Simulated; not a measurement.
**SnO2: Electric field gradients**

The cell is a computed structure from the Materials Project (it need not be an observed phase), taken as it stands.

```
CELL_PARAMETERS angstrom
4.76482 0.00000 0.00000
0.00000 4.76482 0.00000
0.00000 0.00000 3.20750
ATOMIC_POSITIONS crystal
Sn 0.50000 0.50000 0.50000
Sn 0.00000 0.00000 0.00000
O 0.19403 0.80597 0.50000
O 0.80597 0.19403 0.50000
O 0.30597 0.30597 0.00000
O 0.69403 0.69403 0.00000
```

Atoms are numbered from 1 in the order listed; like atoms form one site, named after its first atom.

Method: Kohn–Sham DFT, PBE, plane waves and PAW, scalar-relativistic, 420 eV cutoff, Γ-centred 7×7×10 k-points, Fermi–Dirac smearing 0.01 eV.

V_zz is the principal component of the electric field gradient with the largest magnitude, η = (V_xx − V_yy)/V_zz and C_Q = eQV_zz/h. Directions are in the Cartesian axes of the cell vectors above, for the atom listed; none is given where the gradient is under 0.02 or η is above 0.95.

```tsv
site	first atom	first shell	V_zz (10²¹ V/m²)	η	direction of V_zz (x, y, z)
Sn	1	6 O at 2.06–2.07 Å	5.50	0.71	0.71 0.71 0.00
O	3	3 Sn at 2.06–2.07 Å	-10.81	0.13	0.71 0.71 0.00
```

At O V_zz stands upright on the plane through its three neighbours (within 1°).

At this cell the PBE pressure is 7 GPa, so with PBE the cell would grow if it were relaxed. The entry's cell may itself be off. Without spin–orbit coupling (the program notes it for Sn) the gradients can shift by some per cent, and by up to a factor of two, as the program warns.

Time and hardware: the run behind this (6 atoms in its input) took 20 s (wall time) on one thread of Arm Neoverse N1, with a peak memory of 0.43 GiB. The command was `dft run input.yaml --threads 1 --pin off --max-ram 3072MiB --backend cpu --events-out ev --progress --plain --runs-dir out`. The host was shared, and the program was a development build.
